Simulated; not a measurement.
MgTi₂Tl₂P₂S₁₀: field gradients at two levels of theory

Cell: a computed structure from the Materials Project (it need not be an observed phase), atoms as given.

```
Mg Ti Tl P S
1.0
     6.62105    0.00000    0.00000
    -0.01158    7.06671    0.00000
    -2.36483   -3.45253    9.24115
Mg Ti Tl P S
1 2 2 2 10
Direct
  0.99933 0.63727 0.99974
  0.50021 0.27700 0.00124
  0.49951 0.71106 0.00118
  0.71321 0.71012 0.45155
  0.28686 0.26248 0.54895
  0.28427 0.87391 0.73703
  0.71521 0.13200 0.26595
  0.17063 0.64731 0.80238
  0.32910 0.55797 0.12879
  0.40421 0.07001 0.15274
  0.59549 0.92301 0.85010
  0.16473 0.14459 0.81849
  0.76675 0.23165 0.48109
  0.66907 0.43235 0.87230
  0.23402 0.76792 0.52202
  0.82802 0.84123 0.19696
  0.83439 0.32641 0.18685
```

Atoms are numbered from 1 in the order listed; like atoms form one site, named after its first atom.

First run. The numbers come from a DFT calculation (PBE, plane waves and PAW, scalar-relativistic, collinear spin, 420 eV cutoff, Γ-centred 5×5×4 k-points, Fermi–Dirac smearing 0.05 eV). Start moments as typed (μB): 1 on each Ti, none on the rest.

| site | atom | V_zz (10²¹ V/m²) | η | m (μB) |
| --- | --- | --- | --- | --- |
| Mg | 1 | -2.19 | 0.68 | 0.01 |
| Ti2 | 2 | 2.79 | 0.07 | 0.61 |
| Ti3 | 3 | 2.66 | 0.35 | 0.70 |
| Tl4 | 4 | -5.43 | 0.39 | 0.01 |
| Tl5 | 5 | -5.39 | 0.67 | 0.01 |
| P6 | 6 | -2.84 | 0.99 | 0.02 |
| P7 | 7 | 2.91 | 0.97 | 0.02 |
| S8 | 8 | 15.21 | 0.12 | 0.00 |
| S9 | 9 | 2.11 | 0.60 | 0.00 |
| S10 | 10 | 15.92 | 0.18 | -0.01 |
| S11 | 11 | 15.90 | 0.19 | -0.01 |
| S13 | 13 | 16.99 | 0.08 | 0.00 |
| S14 | 14 | 2.02 | 0.54 | 0.00 |
| S16 | 16 | 15.14 | 0.13 | 0.00 |

Second run. The same atoms and settings, except that the functional is r2SCAN and the cutoff is 500 eV.

Q: Given the first result, estimate the second.

A: 

| site | atom | V_zz | η | change of V_zz | m (μB) |
| --- | --- | --- | --- | --- | --- |
| Mg | 1 | -2.18 | 0.62 | +0.01 | 0.00 |
| Ti2 | 2 | 4.02 | 0.20 | +1.23 | 0.62 |
| Ti3 | 3 | -2.56 | 0.72 | – | 0.81 |
| Tl4 | 4 | -5.27 | 0.46 | +0.16 | 0.01 |
| Tl5 | 5 | -5.23 | 0.74 | +0.16 | 0.01 |
| P6 | 6 | -2.97 | 0.95 | -0.13 | 0.02 |
| P7 | 7 | -3.00 | 0.99 | – | 0.02 |
| S8 | 8 | 15.95 | 0.10 | +0.74 | 0.00 |
| S9 | 9 | 1.90 | 0.69 | -0.21 | -0.01 |
| S10 | 10 | 16.48 | 0.16 | +0.56 | -0.01 |
| S11 | 11 | 16.45 | 0.17 | +0.55 | -0.01 |
| S13 | 13 | 17.48 | 0.07 | +0.49 | 0.00 |
| S14 | 14 | 1.82 | 0.62 | -0.20 | -0.01 |
| S16 | 16 | 15.88 | 0.11 | +0.74 | 0.00 |

The largest change of V_zz along a kept axis is on Ti2, from 2.79 to 4.02. The whole tensor moves most on Ti3, by 2.12 along its most changed direction. In per cent, |V_zz| changes by 0 on Mg, +44 on Ti, -3 on Tl, +5 on P, -10 to +5 on S (all sites that start above 2, bar those whose gradient vanishes or changes sign or whose main axis turns by over 40°). On P7, Ti3 the largest principal value lies along another axis in the second run, so the two V_zz can't be compared directly. The table leaves out 2 of the 16 sites, with |V_zz| up to 16.58; their tensors move by 0.47 at most along any direction. The statements above cover all sites. The absolute magnetisation of the cell goes from 2.2 to 2.4 μB. The first run finds no gap above 0.1 eV, the second does.

Spin–orbit coupling is left out, which by the program's warning shifts gradients at and beside heavy atoms such as Tl by some per cent, and by up to a factor of two. All moments are parallel here, as the start or the cell imposes; many such compounds order antiparallel, where fields and spin densities carried over to other atoms largely cancel.
For the first run: The run finds no gap above 0.1 eV (a metal, or nearly one), so the gradients can move by 10 % or more with the k-mesh. Semilocal functionals can leave a metal where correlation in the d or f shell opens a gap in the real compound, and that would change the values at and beside Ti. The magnetic order is the one that the run reached from its start moments, not necessarily the measured one (the real compound may not order at all).
For the second run: The program didn't check the stability of this electronic state in full, so a lower one may lie near. With a gap of 0.23 eV under a smearing of 0.05 eV the band edges are partly filled, so small gradients can hang on the smearing and the k-mesh. The magnetic order is the one that the run reached from its start moments, not necessarily the measured one.

Time and hardware: of two timed runs behind this (inputs of 17 atoms), the shorter took 14 min of wall time and the longer 26 min, on 2 threads of Intel Xeon at 2.5 GHz (Skylake/Cascade Lake). Launch command: `dft run input.yaml --threads 2 --pin off --max-ram 5120MiB --backend cpu --events-out ev --progress --plain --runs-dir out`. The hosts were shared, so the times are rough. The program was a development build.
